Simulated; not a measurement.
ZnS:
```yaml
crystal:
  lattice:
    - [1.80438, 1.04176, 2.94659]
    - [-1.80438, 1.04176, 2.94659]
    - [0.00000, -2.08352, 2.94659]
  atoms:
    - { symbol: Zn, position: [0.75035, 0.75035, 0.75035] }
    - { symbol: S, position: [0.24965, 0.24965, 0.24965] }
```

Relaxed with PBE. Special points in fractions of this cell's reciprocal vectors: Γ (0.000, 0.000, 0.000); T (0.500, 0.500, 0.500); H2 (0.750, 0.250, 0.500); H0 (0.500, -0.250, 0.250); L (0.500, 0.000, 0.000); S0 (0.375, -0.375, 0.000); S2 (0.625, 0.000, 0.375); F (0.500, 0.000, 0.500).

Q: List the band energies nearest the Fermi level at these points for PBE in a plane-wave PAW code.

A: In eV from the Fermi level; about four levels below and three above (degenerate sets whole), none deeper than 8.9 eV; … stands for higher levels left out; points with the same levels are listed once.

```
k                                 below           above
--  -----------------------------------  --------------
Γ   -6.28 -6.28 -6.28 -0.61 -0.61 -0.61          1.77 …
T         -6.13 -6.13 -5.36 -0.12 -0.12  3.83 5.54 5.54
H2              -5.79 -3.90 -3.90 -3.56     3.45 6.75 …
S0              -5.90 -4.41 -4.24 -1.71  1.76 6.88 8.95
F               -5.17 -2.50 -2.50 -0.31    5.41 11.71 …
```

A made-up cell: these elements were put on the sites of a rhombohedral structure type (space group R3m), and the relaxation took them to the rock-salt structure, within a small residue. It is not the phase usual at ambient conditions (space group No. 186, 216). Its stability against distortions is not shown here.

Potentials: the later of the program's two PAW sets.
